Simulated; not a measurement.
Input file for the program:

Input:
```yaml
crystal:
  lattice:
    - [3.3844615117, 0.0, 0.0]
    - [0.0, 3.3844615117, 0.0]
    - [0.0, 0.0, 3.3844615117]
  atoms:
    - { symbol: Sc, position: [0.5, 0.5, 0.5] }
    - { symbol: Au, position: [0.0, 0.0, 0.0] }
kpoints:
  mp_grid: { grid: [12, 12, 12] }
  band_path:
    path:
      - [[0.0, 0.0, 0.0], [0.0, 0.5, 0.0], [0.5, 0.5, 0.0], [0.0, 0.0, 0.0], [0.5, 0.5, 0.5], [0.0, 0.5, 0.0]]  # Γ-X-M-Γ-R-X
      - [[0.5, 0.5, 0.5], [0.5, 0.5, 0.0]]  # R-M
    npoints: 18
hamiltonian:
  xc: r2scan
  pseudopotentials: { kind: paw }
scf:
  n_extra_bands: 8
  convergence: { dr2_threshold: 0.0000000001 }
  occupations: { method: gaussian, width: 0.1 }
checkpoint: { write: metal.run }
output:
  forces: true
  stress: true
  eigenvalues: true
  cutoff_correction: 700 eV
  dos:
    e_range: [-15.0, 12.0]
    de: 0.05
    nscf_kmesh: { grid: [18, 18, 18] }
    projected: { site_lists: { cell: [Au, Sc] } }
```

Output (shortened):

```
Pseudopotential: Sc, paw, valence charge 11
Pseudopotential: Au, paw, valence charge 19
Functional definition: r2SCAN
Crystal: 2 atoms, lattice volume = 38.768 Å³
Basis set: ecut = 500 eV, 1021 PW (Γ), exchange–correlation on 100×100×100 points (64 copies of the dense FFT grid, shifted against one another)
Bands: 23, of which v1, the nominal top of the filled ones, is band 15 counted from 1 (14 counted from 0)
Symmetry: 48 space group operations
Space group: Pm-3m (ITA 221), of the structure as read, at distance tolerance 3.4e-5 Å
k-points: 84 of 1728
SCF iter   1: F=—  HF=-15305.850428 eV  |F-HF|=—  |Δ(HF+E_count)|=         —  Δρ=1.83e-2  dr2=2.38e-1  dr2_τ=2.52e-2  ethr=1.77e-3  ⟨swp⟩=4.6  Hψ=7544  notcnv=0  defer=7
preconditioner: auto → none
SCF iter   2: F=—  HF=-15305.838400 eV  |F-HF|=—  |Δ(HF+E_count)|=   1.20e-2  Δρ=6.60e-3  dr2=3.68e-2  dr2_τ=3.16e-3  ethr=7.93e-4  ⟨swp⟩=2.0  Hψ=3109  notcnv=0  defer=157
SCF iter   3: F=—  HF=-15305.834094 eV  |F-HF|=—  |Δ(HF+E_count)|=   4.31e-3  Δρ=2.90e-3  dr2=3.09e-3  dr2_τ=4.54e-4  ethr=1.23e-4  ⟨swp⟩=2.2  Hψ=2984  notcnv=0  defer=157
SCF iter   4: F=—  HF=-15305.834330 eV  |F-HF|=—  |Δ(HF+E_count)|=   2.36e-4  Δρ=1.29e-3  dr2=6.41e-4  dr2_τ=5.19e-5  ethr=1.03e-5  ⟨swp⟩=2.0  Hψ=3070  notcnv=0  defer=157
SCF iter   5: F=—  HF=-15305.834299 eV  |F-HF|=—  |Δ(HF+E_count)|=   3.13e-5  Δρ=2.78e-4  dr2=2.24e-5  dr2_τ=2.80e-6  ethr=2.14e-6  ⟨swp⟩=2.0  Hψ=2367  notcnv=0  defer=157
SCF iter   6: F=—  HF=-15305.834311 eV  |F-HF|=—  |Δ(HF+E_count)|=   1.21e-5  Δρ=4.79e-5  dr2=6.20e-7  dr2_τ=8.34e-8  ethr=7.46e-8  ⟨swp⟩=2.0  Hψ=2406  notcnv=0  defer=157
SCF iter   7: F=—  HF=-15305.834317 eV  |F-HF|=—  |Δ(HF+E_count)|=   5.60e-6  Δρ=8.78e-6  dr2=2.03e-8  dr2_τ=1.36e-9  ethr=2.07e-9  ⟨swp⟩=2.0  Hψ=2367  notcnv=0  defer=157
SCF iter   8: F=—  HF=-15305.834317 eV  |F-HF|=—  |Δ(HF+E_count)|=   6.41e-8  Δρ=1.69e-6  dr2=1.41e-9  dr2_τ=9.23e-11  ethr=6.75e-11  ⟨swp⟩=2.0  Hψ=2595  notcnv=0  defer=157
SCF iter   9: F=-15305.834317 eV  HF=-15305.834317 eV  |F-HF|=5.09e-11  |Δ(HF+E_count)|=   2.40e-9  Δρ=2.60e-7  dr2=3.40e-11  dr2_τ=1.66e-12  ethr=1.00e-12  ⟨swp⟩=9.6  Hψ=7914  notcnv=0
SCF 1 converged in 9 iterations: F = -15305.834317 eV  dr2 = 3.40e-11
NSCF: frozen V_eff on 110 k-points
NSCF: frozen V_eff on 220 k-points
SCF converged after 9 iterations
Free energy (F): -15305.834317 eV
Harris-Foulkes:  -15305.834317 eV  (|F-HF|=5.09e-11)
Internal energy: -15305.828166 eV  (E = F + TS)
E sigma→0 (E₀):  -15305.831242 eV
Entropy (-TS):   -0.006150 eV (-3.075 meV/atom)
Estimated correction to a cutoff of 700 eV: -0.004322 eV
Fermi energy:    15.531025 eV
--- Per-component energies (eV) ---
  E_band       = -454.616851
  E_kinetic    = 865.745114
  E_local      = -2817.764514  (includes V_loc(G=0)·N_el)
  E_nonlocal   = 151.902224
  E_hartree    = 1130.053270
  E_xc         = -320.486119
  E_vxc        = -452.616973  (∫ρ·V_xc dr)
  E_paw        = -10692.497088  (= ΣΔE_a)
  E_vpaw       = -493.191502  (= ΣTr[D̂ρ^β])
  E_aug_tail   = 0.000804  (compensation charges beyond the density's cutoff)
  E_vtau       = 31.201675  (kinetic-family band-sum trace: ∫τ·v_τ [+ j·A + Jᵃ·Aᵃ] dr)
  E_ewald      = -3622.367041
  E_core_change = -0.414816  (= ΣΔE_core)
  E_smearing   = -0.006150  (= −TS)
  E_closure    =  0.000000  (closes the sum)
  Σ components = -15305.834317   (vs F -15305.834317, Δ=0.00e0)
  [band-id]    e_kinetic+e_local+e_nonlocal+2·e_hartree+e_vxc+e_vpaw+e_augmentation_tail+e_vtau = -454.616633   (vs E_band -454.616851, Δ=2.18e-4)
--- Forces (eV/Å), atoms counted from 1 ---
  atom   1  Sc     0.00000000     0.00000000     0.00000000
  atom   2  Au     0.00000000     0.00000000     0.00000000
  max |Σ_I F_I| component: 0.0 eV/Å
--- Stress (GPa, compression-positive) ---
       -0.000586       0.000000       0.000000
        0.000000      -0.000586       0.000000
        0.000000       0.000000      -0.000586
  P = ⅓ Tr σ = -0.0006 GPa (-0.006 kbar)
--- Band table (eV; the first three rows and the last of 84) ---
  k-point 0: bands = ["-92.9063", "-43.7041", "-43.7041", "-43.7041", "-36.8307", "-14.3782", "-14.3782", "-14.3782", "6.9827", "9.3166", "9.3166", "10.9216", "10.9216", "10.9216", "16.5400", "16.5400", "18.4855", "18.4855", "18.4855", "21.9521", "21.9521", "21.9521", "28.3690"]
  k-point 1: bands = ["-92.9062", "-43.7054", "-43.7040", "-43.7040", "-36.8297", "-14.3892", "-14.3775", "-14.3775", "7.0998", "9.3452", "9.3801", "10.8964", "10.8964", "10.9345", "16.4833", "16.5347", "18.2631", "18.2631", "18.4569", "21.3891", "22.3223", "22.3223", "28.7206"]
  k-point 2: bands = ["-92.9062", "-43.7088", "-43.7038", "-43.7038", "-36.8270", "-14.4192", "-14.3757", "-14.3757", "7.4370", "9.4252", "9.5685", "10.8287", "10.8287", "10.9703", "16.3262", "16.4330", "17.7894", "17.7894", "18.3785", "20.2634", "23.2361", "23.2361", "28.8378"]
  k-point 83: bands = ["-92.9053", "-43.7189", "-43.7189", "-43.7189", "-36.7930", "-14.4995", "-14.4995", "-14.4995", "9.7936", "9.7936", "9.7936", "11.8115", "11.8115", "13.9497", "13.9497", "13.9497", "16.8923", "18.9453", "18.9453", "23.1472", "23.1472", …
```

Cost: about 16 core-seconds (a rough figure) on shared cores.

The workflow started from a Materials Project entry (that database holds measured and hypothetical structures alike); the Crystallography Open Database files this formula in space group No. 221, but the cells were not matched. Whether it is the stable phase at ambient conditions was not checked. The r²SCAN relaxation kept the symmetry of its start; its stability against distortions is not shown here. No spin polarisation was allowed. Scalar-relativistic: spin–orbit coupling is off unless named, which matters more the heavier the elements.

Potentials: the later of the program's two PAW sets.

The program is a plane-wave DFT code.
